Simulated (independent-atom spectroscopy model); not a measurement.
## Photoelectron survey of Nd₃AlC

Material: Nd₃AlC, density 5.905 g/cm³ (from a DFT-relaxed cell). Peak areas are calculated for a homogeneous solid (computed cross sections, dipole angular factors, TPP-2M paths, tabulated binding energies of the elements, no chemical shifts). The TPP-2M gap parameter is set to 0, which shortens the paths if the solid is an insulator. At this photon energy non-dipole terms are ignored and TPP-2M is extrapolated. Listed are full shells bound by more than 14 eV, with kinetic energy above 150 eV and area above 1 % of the strongest (a doublet is listed only if both partners pass the cuts on binding and kinetic energy, and then whole if its stronger partner passes 1 %); Auger lines and the 2s levels of N, O and F are left out, and shallow levels are bands in real solids.

Conditions: photon energy 9251.7 eV, 54.7° between source and analyser.

Peaks as binding energy (eV) (assignment, relative intensity): 21.1 (Nd 5p, 1.9), 37.5 (Nd 5s, 1.0), 120.5 (Nd 4d, 4.8), 224.6 (Nd 4p3/2, 8.2), 243.3 (Nd 4p1/2, 4.9), 319.2 (Nd 4s, 5.9), 980.4 (Nd 3d5/2, 13.3), 1003.3 (Nd 3d3/2, 9.8), 1297.0 (Nd 3p3/2, 35.2), 1403.0 (Nd 3p1/2, 20.5), 1559.0 (Al 1s, 3.8), 1575.0 (Nd 3s, 21.7), 6208.0 (Nd 2p3/2, 100.0), 6722.0 (Nd 2p1/2, 51.4), 7126.0 (Nd 2s, 32.7).

Question: How do the shares of the listed intensity compare with the atomic fractions?

Answer: Nd: 98.8 % of the intensity, 60.0 % of the atoms; Al: 1.2 % of the intensity, 20.0 % of the atoms. Subshell cross sections and mean free paths differ from peak to peak. No peak is listed for C (not excited, outside the range or under the cut).
